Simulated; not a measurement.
Here is the system:

PtSe₂:
```yaml
crystal:
  lattice:
    - [1.81389, 1.04725, 5.24860]
    - [-1.81389, 1.04725, 5.24860]
    - [0.00000, -2.09450, 5.24860]
  atoms:
    - { symbol: Pt, position: [0.00125, 0.00125, 0.00125] }
    - { symbol: Se, position: [0.76062, 0.76062, 0.76062] }
    - { symbol: Se, position: [0.57143, 0.57143, 0.57143] }
```

This is the PBE+D3(BJ)-relaxed structure.

Q: All from PBE+D3(BJ) (plane waves, PAW), unless another level is named. Give the electronic character.

A: metallic (no gap).

Q: Predict the formation energy from the elements (no fitted shifts).

A: 0.012 eV/atom.

Q: Next, the density of states at the Fermi level?

A: 0.62 states/eV per atom (mean over ±0.08 eV).

Space group R3m. The cell is a constructed one: a structure type filled with these elements; neither database checked (COD, Materials Project) lists it. COD files the formula under space group No. 164. Its standing as an ambient phase is unchecked. Symmetry was held in the PBE+D3(BJ) relaxation; whether a distortion lowers the energy is not shown. No spin polarisation was allowed. The references are the lowest solids computed at this level, not always the standard phases. Spin–orbit coupling is left out wherever it is not named.

Potentials: the earlier of the program's two PAW sets.
